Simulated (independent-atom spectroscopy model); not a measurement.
Simulated: angle-resolved photoelectron peak ratio of a uniform film on a substrate, with effective attenuation lengths from TPP-2M inelastic mean free paths (nominal band gaps) corrected for elastic scattering by the single-scattering albedo, Dirac-Hartree-Slater cross sections, magic-angle geometry in the dipole approximation. Angles are from the surface normal. Film Be (1.75 g/cm³) on InP (4.81 g/cm³), photon energy 5414.7 eV, peaks Be 1s (film) and In 2p3/2 (substrate).

Attenuation lengths: 9.64 nm for the film peak in the film, 3.66 nm for the substrate peak in the film and 2.98 nm in the substrate.

Q: The model is R = R∞·[1 − exp(−d/(L_f cos θ))]/exp(−d/(L_s cos θ)), with L_f and L_s the lengths of the film and substrate peaks in the film, and R∞ = 0.01659 the ratio of the two bulk signals. How thick is the film?

| emission angle (°) | film/substrate ratio |
| --- | --- |
| 0 | 0.0696 |
| 10 | 0.0726 |
| 20 | 0.0827 |
| 30 | 0.105 |
| 40 | 0.153 |
| 45 | 0.201 |
| 50 | 0.282 |
| 55 | 0.438 |

A: d = 7.5 nm. At normal emission 1 − exp(−d/L_f) = 0.541 and exp(−d/L_s) = 0.129, which gives R ≈ 0.0696.
